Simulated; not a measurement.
Here is the system:

CuI:
```yaml
crystal:
  lattice:
    - [0.00000, 3.04719, 3.04719]
    - [3.04719, 0.00000, 3.04719]
    - [3.04719, 3.04719, 0.00000]
  atoms:
    - { symbol: I, position: [0.75000, 0.75000, 0.75000] }
    - { symbol: Cu, position: [0.00000, 0.00000, 0.00000] }
```

This is the HSE06-relaxed structure.

**Question.** All from HSE06 (plane waves, PAW), unless another level is named. Give the band gap.

**Answer.** 2.60 eV (direct).

**Question.** What about the valence-band maximum?

**Answer.** at Γ.

Space group F-43m (zinc blende). The HSE06 relaxation kept the symmetry of its start. No spin polarisation was allowed. The hybrid was solved on a coarse mesh, the path and, where they were found, the r²SCAN edge points; its band edges are the extreme levels among these. Scalar-relativistic: spin–orbit coupling is off unless named, which matters more the heavier the elements.

Potentials: the later of the program's two PAW sets.
